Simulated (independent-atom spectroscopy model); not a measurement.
## SrPd₃O₄: electron backscattering and penetration

Material: SrPd₃O₄, density 7.907 g/cm³ (from a cell in the Crystallography Open Database). Monte Carlo simulation with 6000 electron tracks, free-atom Dirac elastic cross sections and the Joy-Luo stopping power; no straggling, secondaries or channelling.

Beam tilt 30° from the normal.

```
beam (keV)  backscatter coefficient  mean exit energy / beam energy  depth holding 99 % of tracks (nm)  median deposition depth (nm)  radius holding 90 % of exits (nm)
         3                     0.37                            0.71                                 59                            17                                 30
        15                     0.38                            0.72                                710                           210                                400
        25                     0.40                            0.74                               1600                           480                                920
```

Run: 0.85 s of CPU time on 1 thread of Intel(R) Xeon(R) Processor @ 2.60GHz (shared host), peak memory 0.87 GiB.
